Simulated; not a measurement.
Relaxed-ion elastic tensor of Sn (bcc (W type), Im-3m) in GPa (Voigt order), DFT-PBEsol with PAW potentials; density 7.58 g/cm³, 26.02 Å³ per atom.

```
48.2  61.3  61.3   0.0   0.0   0.0
61.3  48.2  61.3   0.0   0.0   0.0
61.3  61.3  48.2   0.0   0.0   0.0
 0.0   0.0   0.0  24.3   0.0   0.0
 0.0   0.0   0.0   0.0  24.3   0.0
 0.0   0.0   0.0   0.0   0.0  24.3
```

Question: Is the crystal mechanically stable?

Answer: No: the smallest eigenvalue of C is -13.1 GPa.

The first step of the workflow began from a Materials Project structure, measured or hypothetical; the Crystallography Open Database copy checked does not list it. It is not the phase usual at ambient conditions (space group No. 141). Symmetry was held in the PBEsol relaxation. At this level the phase is mechanically unstable. As this level gives no gap, shear constants depend on the k-mesh and smearing (Fermi–Dirac, 0.1 eV here). Scalar-relativistic: spin–orbit coupling is off unless named, which matters more the heavier the elements.

Potentials: the earlier of the program's two PAW sets. The files were generated under PBE; for other functionals the program regenerates the frozen cores, and for LDA and PBEsol the local potential too.
